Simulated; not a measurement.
Al3SiCN3:
```
CELL_PARAMETERS angstrom
      3.12632     0.00000     0.00000
     -1.56316     2.70747     0.00000
      0.00000     0.00000     9.98640
ATOMIC_POSITIONS crystal
  Al 0.66667 0.33333 0.99942
  N  0.66667 0.33333 0.19504
  Al 0.00000 0.00000 0.24534
  N  0.00000 0.00000 0.44049
  Al 0.66667 0.33333 0.49045
  N  0.66667 0.33333 0.68753
  Si 0.00000 0.00000 0.76159
  C  0.00000 0.00000 0.93465
```

This is the PBEsol-relaxed structure.

Q: All from PBEsol (plane waves, PAW), unless another level is named. Give the HSE06 gap on the PBEsol cell.

A: 1.41 eV.

Q: What about the electron effective mass?

A: 0.25, 0.25, 0.48 mₑ (principal values).

Q: Next, the band gap?

A: 0.38 eV (smallest direct gap 0.38 eV).

Q: And the conduction-band minimum?

A: at Γ.

Space group P3m1. The start of the workflow was typed in or built on a structure type; neither database checked (COD, Materials Project) lists it. Its standing as an ambient phase is unchecked. Symmetry was held in the PBEsol relaxation; whether a distortion lowers the energy is not shown.

Potentials: the earlier of the program's two PAW sets. The files were generated under PBE; for other functionals the program regenerates the frozen cores, and for LDA and PBEsol the local potential too.
